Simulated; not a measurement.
## Trial inputs on CaMg

All trials start from this input:

```yaml
crystal:
  lattice:
    - [1.8287489639, 1.0558287066, 5.6528930292]
    - [-1.8287489639, 1.0558287066, 5.6528930292]
    - [0.0, -2.1116574131, 5.6528930292]
  atoms:
    - { symbol: Ca, position: [0.0, 0.0, 0.0] }
    - { symbol: Mg, position: [0.5, 0.5, 0.5] }
basis:
  ecutwfc: 420
kpoints:
  mp_grid: { grid: [6, 6, 6] }
hamiltonian:
  xc: pbe
scf:
  occupations: { method: gaussian, width: 0.1 }
output:
  forces: true
  stress: true
  eigenvalues: true
```

Command:

```bash
dft run input.yaml --threads 1 --pin off --max-ram 1331MiB --backend cpu --events-out ev --progress --plain --runs-dir out
```

The run converges in 8 SCF iterations on 32 irreducible k-points: pressure 0.19 GPa, no gap.

The inputs are trials, many of them unsound on purpose. Their numbers show the effect of the settings and aren't properties of the material. Each trial's input is given as a difference from the reference's; energies are extrapolated to zero smearing where there is one, and pressure is positive in compression.

Problem. Trial 1:

```diff
 basis:
-  ecutwfc: 420
+  ecutwfc: "15 Ha"
```

What happens?

Solution. The run converges in 7 SCF iterations on 32 irreducible k-points: energy 0.04 meV per atom above the reference, pressure 0.19 GPa, no gap. It warns that the cutoff lies under the recommended one, 420 eV for these potentials.

Problem. Trial 2:

```diff
 basis:
-  ecutwfc: 420
+  ecutwfc: 310
 kpoints:
-  mp_grid: { grid: [6, 6, 6] }
+  mp_grid: { grid: [5, 4, 2] }
+relax:
+  adjacent_minimum: "off"
+  f_tol: 0.02
+  max_steps: 5
```

How does this run end?

Solution. The relaxation ends after 1 step and 8 SCF iterations, 0.00 meV per atom in free energy under its start, at 32.74 Å³/atom: energy 9.97 meV per atom above the reference, pressure -0.03 GPa, no gap. It warns that the cutoff lies under the recommended one, 420 eV for these potentials; that the SCF threshold is loose for the stress; that the mesh lowers the symmetry.

Problem. Trial 3:

```diff
 basis:
-  ecutwfc: 420
+  ecutwfc: 210
 kpoints:
-  mp_grid: { grid: [6, 6, 6] }
+  mp_grid: { grid: [3, 3, 3] }
 hamiltonian:
-  xc: pbe
+  xc: revpbe
 scf:
+  convergence: { dr2_threshold: "1e-2 eV" }
+relax:
+  adjacent_minimum: "off"
+  f_tol: 0.03
+  max_steps: 5
```

How does this run end?

Solution. The relaxation ends after 1 step and 6 SCF iterations, 0.00 meV per atom in free energy under its start, at 32.74 Å³/atom: pressure 1.30 GPa (unreliable at so low a cutoff), no gap. It warns that the cutoff lies under the recommended one, 420 eV for these potentials; that the SCF threshold is loose for the forces; that the SCF threshold is loose for the stress.

Problem. Trial 4:

```diff
 basis:
-  ecutwfc: 420
+  ecutwfc: "8 Ha"
+  xc_grid: 2
 scf:
-  occupations: { method: gaussian, width: 0.1 }
+  occupations: { method: gaussian, width: 0.052 }
+  n_extra_bands: 1
+  convergence: { dr2_threshold: "1e-9 eV" }
 output:
+  efg: {}
```

What happens?

Solution. The run converges in 9 SCF iterations on 32 irreducible k-points: energy 762 meV per atom above the reference, pressure 0.31 GPa (unreliable at so low a cutoff), no gap. It warns that the cutoff lies under the recommended one, 420 eV for these potentials; that the SCF threshold is loose for the stress.

Problem. Trial 5:

```diff
 crystal:
   atoms:
-    - { symbol: Mg, position: [0.5, 0.5, 0.5] }
+    - { symbol: Mg, position: [0.5, 0.5, 0.5], spin: 3.0 }
+  symmetry: { detect: false }
 basis:
-  ecutwfc: 420
+  ecutwfc: high
 kpoints:
-  mp_grid: { grid: [6, 6, 6] }
+  mp_grid: { grid: [6, 1, 1] }
+  band_path: { path: [VBM, CBM], npoints: 5 }
 hamiltonian:
-  xc: pbe
+  xc: blyp
 scf:
+  lower_state_search: "off"
+  max_iter: 68
 output:
+  populations: true
+magnetization:
+  spin_polarized: true
```

What does the program give?

Solution. The program refuses the input:

```text
Error: YAML parse error: error: line 11 column 12: expected `<number> [<unit>]`, got `high`
```

Problem. Trial 6:

```diff
 basis:
-  ecutwfc: 420
+  ecutwfc: "10 Ha"
 kpoints:
-  mp_grid: { grid: [6, 6, 6] }
+  mp_grid: { grid: [3, 3, 3] }
 hamiltonian:
+  dispersion: d3bjatm
 scf:
+  mixing: { algorithm: msr1 }
+  initial_density: { chi_scale: 0, normalization: atom }
+  max_iter: 300
+relax:
+  adjacent_minimum: "off"
+  f_tol: 0.02
+elastic: {}
```

What happens?

Solution. The program refuses the input:

```text
Error: YAML parse error: relax, elastic: an input makes one kind of run: give each of these sections an input of its own (the manual's quickstart, § A run on a saved structure, says how one follows another)
```

Next try, with these keys changed back:

```diff
-relax:
-  adjacent_minimum: "off"
-  f_tol: 0.02
-elastic: {}
```

The run converges in 8 SCF iterations on 6 irreducible k-points: pressure -0.60 GPa, no gap. It warns that the cutoff lies under the recommended one, 420 eV for these potentials.

Problem. Trial 7 (origin moved):

```diff
 crystal:
   atoms:
-    - { symbol: Ca, position: [0.0, 0.0, 0.0] }
-    - { symbol: Mg, position: [0.5, 0.5, 0.5] }
+    - { symbol: Ca, position: [0.204, 0.325, 0.967] }
+    - { symbol: Mg, position: [0.704, 0.825, 1.467] }
 kpoints:
-  mp_grid: { grid: [6, 6, 6] }
+  mp_grid: { grid: [3, 3, 3] }
 hamiltonian:
-  xc: pbe
+  xc: pbesol
+  dispersion: none
 scf:
+  max_iter: 20
```

What happens?

Solution. The run converges in 7 SCF iterations on 6 irreducible k-points: pressure -0.39 GPa, no gap.

Problem. Trial 8 (volume scaled):

```diff
 crystal:
   lattice:
-    - [1.8287489639, 1.0558287066, 5.6528930292]
-    - [-1.8287489639, 1.0558287066, 5.6528930292]
-    - [0.0, -2.1116574131, 5.6528930292]
+    - [1.8232461755, 1.0526516702, 5.6358832182]
+    - [-1.8232461755, 1.0526516702, 5.6358832182]
+    - [0.0, -2.1053033404, 5.6358832182]
 kpoints:
-  mp_grid: { grid: [6, 6, 6] }
+  mp_grid: { grid: [3, 3, 3] }
 hamiltonian:
-  xc: pbe
+  xc: revpbe
+  dispersion: d3bjatm
 scf:
-  occupations: { method: gaussian, width: 0.1 }
+  occupations: { method: cold, width: 0.063 }
+  mixing: { beta: 0.04, ndim: 4, preconditioner: local_kerker }
+  initial_density: { chi_scale: 0, normalization: atom }
+  max_iter: 76
```

How does this run end?

Solution. The run converges in 9 SCF iterations on 6 irreducible k-points: pressure -0.80 GPa, no gap.

Wall time of the runs with 2 atoms in the input, where recorded: PBE+D3(BJ)+ATM single point, 2.7 s; revPBE relaxation, 3.2 s; revPBE+D3(BJ)+ATM single point, 4.7 s; PBEsol single point, 6.6 s; PBE single point (3 runs), 4.9 to 11 s each; PBE relaxation, 8.8 s. They ran on one thread (processor not recorded). Each time covers all that its run computed. The program was a development build.
